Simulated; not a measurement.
Al$_{2}$ZnSe$_{4}$:
```
Al2ZnSe4
1.0
   -2.79781     2.79781     5.44825
    2.79781    -2.79781     5.44825
    2.79781     2.79781    -5.44825
Al Zn Se
2 1 4
Cartesian
  2.79781   0.00000   2.72413
  0.00000   0.00000   5.44825
  0.00000   0.00000   0.00000
  1.39471  -1.33446   6.88045
  1.46335   1.40310  -1.43219
  1.40310   4.13227   1.43219
  1.33446   1.39471   4.01606
```

Relaxed with HSE06. Special points in fractions of this cell's reciprocal vectors: Γ (0.000, 0.000, 0.000); X (0.000, 0.000, 0.500); P (0.250, 0.250, 0.250); N (0.000, 0.500, 0.000); M (0.500, 0.500, -0.500); S (0.316, 0.684, -0.316); S0 (-0.316, 0.316, 0.316); R (-0.132, 0.132, 0.500); G (0.500, 0.500, -0.132).

Task: List the band energies nearest the valence-band maximum at these points for plane-wave PAW HSE06.

Result: In eV from the valence-band maximum; about four levels below and three above (degenerate sets whole), none deeper than 8.9 eV; points with the same levels are listed once.

```csv
k,below,above
Γ,-1.66 -1.66 -0.01 0.00 0.00,3.27 3.74 4.86
X,-0.95 -0.39 -0.38 -0.08,3.75 4.65 5.27
P,-0.93 -0.81 -0.38 -0.22,4.43 4.75 4.94
N,-1.42 -1.01 -0.91 -0.30,5.23 5.47 5.55
M,-1.35 -1.35 -0.62 -0.62,3.78 3.78 4.14
S,-1.45 -1.32 -0.58 -0.25,4.53 5.04 5.21
R,-1.01 -0.55 -0.46 -0.30,4.07 4.91 5.84
```

Space group I-4. The workflow started from a Materials Project entry (that database holds measured and hypothetical structures alike); the Crystallography Open Database files this formula in space group No. 82, but the cells were not matched. Whether it is the stable phase at ambient conditions was not checked. The cell was relaxed with HSE06 under the symmetry of its start; its stability against distortions is not shown here. The hybrid was solved on a coarse mesh, the path and, where they were found, the r²SCAN edge points; its band edges are the extreme levels among these. Scalar-relativistic: spin–orbit coupling is off unless named, which matters more the heavier the elements.

Potentials: the later of the program's two PAW sets.
